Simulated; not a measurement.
Starting cell, Sc$_{3}$InN (anti-perovskite):

```
CELL_PARAMETERS angstrom
      4.41593     0.00000     0.00000
      0.00000     4.41593     0.00000
      0.00000     0.00000     4.41593
ATOMIC_POSITIONS crystal
  Sc 0.50000 0.50000 0.00000
  Sc 0.00000 0.50000 0.50000
  Sc 0.50000 0.00000 0.50000
  In 0.00000 0.00000 0.00000
  N  0.50000 0.50000 0.50000
```

In this cell atom 5 (N, nearest neighbour Sc at 2.208 Å; its periodic images, 4.4 Å or more away, move with it) is moved by s along Cartesian [110], unit vector (0.707, 0.707, 0.000); all other atoms and the cell stay fixed.

These are PBEsol (plane waves to 420 eV, PAW, scalar-relativistic) values and carry that method's errors. k mesh 9×9×9 (Γ-centred), Fermi-Dirac smearing 0.05 eV. E stands for the smeared free energy. Compression counts positive. With partly filled bands, energies and forces of such displacements shift with the k mesh and the smearing. F∥ is the force on the atom along that direction. Sc3InN is run without spin polarisation. Sc3InN was relaxed with its symmetry unable to fall. The zero of ΔE is the undisplaced structure.

| s (Å) | F∥ (eV/Å) | P (GPa) | ΔE (eV/cell) |
|---|---|---|---|
| -0.220 | 2.353 | 1.3 | 0.260 |
| -0.176 | 1.889 | 0.9 | [?] |
| -0.132 | 1.419 | 0.5 | 0.094 |
| -0.088 | 0.948 | 0.2 | 0.042 |
| -0.044 | 0.474 | 0.1 | [?] |
| 0.000 | 0.000 | 0.0 | 0.000 |
| 0.044 | -0.474 | 0.1 | [?] |
| 0.088 | -0.948 | 0.2 | 0.042 |
| 0.132 | -1.419 | 0.5 | 0.094 |
| 0.176 | -1.889 | 0.9 | [?] |
| 0.220 | -2.353 | 1.3 | 0.260 |

Task: Some entries are withheld; supply them.

Result: 
- -0.176, ΔE (eV/cell): 0.167
- -0.044, ΔE (eV/cell): 0.010
- 0.044, ΔE (eV/cell): 0.010
- 0.176, ΔE (eV/cell): 0.167

(For displaced atoms, the force is minus the slope of the energy, and its curvature is a force constant, which sets phonon frequencies.)
